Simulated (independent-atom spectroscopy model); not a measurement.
## CuClF₁₀: X-ray fluorescence

Material: CuClF₁₀, density 3.087 g/cm³ (from a DFT-relaxed cell). Calculated with the Sherman equation for a thick sample under monochromatic light: primary fluorescence only, ideal detector. Only a fixed set of main lines is modelled (Kα, Kβ; from Sc Lℓ, Lη, Lα, Lβ1-4,6,15, Lγ1-3; from Gd Mα and Mβ, which are rough), and Siegbahn partners within 80 eV are merged at their weighted mean. Lines under 1 keV or 0.3 % are left out.

Conditions: 59.54 keV photons, incidence 60°, take-off 40° from the surface.

```
energy (keV)  assignment  relative intensity  depth (μm)
       8.041    Cu Kα1,2               100.0          59
       8.905    Cu Kβ1,3                17.8          79
```

The depth is the 1/e sampling depth of each line in this geometry.

No peak is listed for Cl, F: its lines are not excited, lie outside the range or fall under the cut.
